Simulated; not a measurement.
**Sensitivity of the gradients in Bi2S3 to the input**

Cell: a COD entry.

Space group Pnma (No. 62); a = 11.3540, b = 3.9911, c = 11.1880 Å.

| site | Wyckoff | site symmetry | x | y | z |
| --- | --- | --- | --- | --- | --- |
| Bi1 | 4c | .m. | 0.4833 | 0.2500 | 0.3256 |
| Bi5 | 4c | .m. | 0.3408 | 0.7500 | 0.0341 |
| S9 | 4c | .m. | 0.2829 | 0.2500 | 0.1920 |
| S13 | 4c | .m. | 0.5492 | 0.7500 | 0.1287 |
| S17 | 4c | .m. | 0.3752 | 0.7500 | 0.4425 |

One atom of each set is listed.

Reference run. All values are calculated (DFT, PBE, plane waves and PAW, scalar-relativistic, 420 eV cutoff, Γ-centred 3×7×3 k-points, Fermi–Dirac smearing 0.02 eV), not measured.

Problem. The input is changed as follows: `scf.convergence.dr2_threshold`: not typed → 1e-11; `scf.lower_state_search`: not typed → standard; `hamiltonian.pseudopotentials`: {kind: paw} → {kind: paw, source: dft}. What happens to V_zz (10²¹ V/m²) and η?

Solution. 

| site | V_zz reference | η reference | V_zz changed | η changed |
| --- | --- | --- | --- | --- |
| Bi1 | 9.38 | 0.88 | 9.72 | 0.85 |
| Bi5 | -24.0 | 0.04 | -24.8 | 0.04 |
| S9 | -2.54 | 0.30 | -2.54 | 0.29 |
| S13 | 4.68 | 0.88 | 4.67 | 0.88 |
| S17 | -9.19 | 0.23 | -9.17 | 0.23 |

The largest change of V_zz is on Bi5, from -24.0 to -24.8. In per cent, |V_zz| changes by +3 to +4 on Bi, 0 on S (all sites that start above 0.5). The cutoff that the program takes moves with it, from 420 to 510 eV. The changed run reads another set of PAW files, with 256 valence electrons a neutral cell instead of 192. SCF iterations: 8 and 14.

On the reference run: The values hang on the deposited positions: relaxing the atoms moves V_zz on Bi1 from 9.38 to 7.58, on Bi5 from -24.0 to -19.41. Spin–orbit coupling is left out, which by the program's warning shifts gradients at and beside heavy atoms such as Bi by some per cent, and by up to a factor of two.

Timing: 3 timed runs behind this (inputs of 20 atoms) took 56 s to 3.9 min of wall time each, on 2 threads of Arm Neoverse V1. Launch command: `dft run input.yaml --threads 2 --pin off --max-ram 5120MiB --backend cpu --events-out ev --progress --plain --runs-dir out`. The hosts were shared with other jobs. The program was a development build.
